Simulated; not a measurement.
## Ti2H3 and its competing phases

These are results of DFT PBE, scalar-relativistic, plane waves, PAW, not measurements. All cells share a 420 eV cutoff and Γ-centred k meshes spaced at most about 0.3 Å⁻¹ (about 0.25 or finer for metals, 2π included). No spin polarisation.

The zero of energy is the elements' standard structures at the same level (H₂ as a molecule); no fitted shifts are applied.

These are static total energies at zero pressure. With hydrogen, zero-point motion can shift formation energies by some tens of meV/atom.

The competitors are the elements and 5 reference phases of this chemical system (from databases or known types: Ti2H3, Ti4H5, Ti4H7, TiH, TiH2), relaxed at the same level; other known phases may be missing.

The candidate was reached from: random cell.

```
Ti H
1.0
     4.29357    0.00000    0.00000
    -2.14678    3.71834    0.00000
     0.00000    0.00000    2.93573
Ti H
2 3
Direct
  0.33333 0.66667 0.50000
  0.00000 0.00000 0.00000
  0.33142 0.16571 0.50000
  0.83429 0.66858 0.50000
  0.83429 0.16571 0.50000
```

Task: Into what would it decompose?

Result: Its formation energy is -0.093 eV/atom. The lowest competing mixture at this composition is this:

```json
{"phase": "Ti", "space group": "-", "source": "element", "share of atoms": "0.1000", "ΔE_f (eV/atom)": "-0.0055"}
{"phase": "TiH2", "space group": "I4/mmm (No. 139)", "source": "Materials Project", "share of atoms": "0.9000", "ΔE_f (eV/atom)": "-0.494"}
```

The lowest database cell of Ti (-0.0055) lies slightly below the reference, hence the non-zero entry.

The mixture lies at -0.445 eV/atom, and the candidate lies 0.35 eV/atom above it. The candidate matches no cell in the subsets of the Crystallography Open Database and the Materials Project at hand. The margin is far too high for a likely synthesis.
